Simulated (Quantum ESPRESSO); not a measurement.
```
CELL_PARAMETERS angstrom
     -2.64129     2.64129     2.64129
      2.64129    -2.64129     2.64129
      2.64129     2.64129    -2.64129
ATOMIC_POSITIONS crystal
  Si 0.00000 0.00000 0.00000
  F  0.00000 0.65750 0.00000
  F  0.34250 0.34250 0.34250
  F  0.65750 0.00000 0.00000
  F  0.00000 0.00000 0.65750
```
Geometry: a computed entry of the Materials Project; it was not checked against measured cells. It is SiF4 in I-43m; whether this form has been observed was not checked. Stability against distortions was not tested.

A lattice sum over point charges, one formal value an element (Si +4, F -1), with no Sternheimer factor, costs far less than a self-consistent run. Taken along the main axis of each site's self-consistent tensor, it gives:

```json
[
 {"site": "F (atoms 2, 3, 4, 5)", "V along that axis, point charges (a.u.)": "0.304"}
]
```

How do the values of a PBE PAW density (pw.x of a modified build of Quantum ESPRESSO, JTH datasets) with the all-electron reconstruction of Petrilli and co-workers compare?


| site | Vzz, PAW (a.u.) | PAW over point charges |
|---|---|---|
| F | 1.259 | 4.1 |
  Cores are frozen. Against all-electron runs on small test molecules, this scheme's |Vzz| missed by −6 to +4 % (−29 % in KF) on F.
